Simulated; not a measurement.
Q: Monolayer W$_{2}$NS$_{2}$ (M2XT2 MXene (hcp sites)-type, P-3m1 in the vacuum cell, 5 atoms) is relaxed with DFT-r²SCAN+D4 with PAW potentials. What in-plane lattice and thickness result?

A: a = 3.032 Å; 5.95 Å between the outermost nuclei.

Electronic character: metallic. Work function: 3.77 eV. Gap with spin–orbit coupling: none.

The layer was typed in or built on a layer type; whether it exists free-standing was not checked. The r²SCAN+D4 relaxation kept the symmetry of its start; whether a distortion lowers the energy is not shown. The workflow began spin-polarised and lost its moments. Spin–orbit coupling is left out wherever it is not named.

Potentials: the later of the program's two PAW sets.
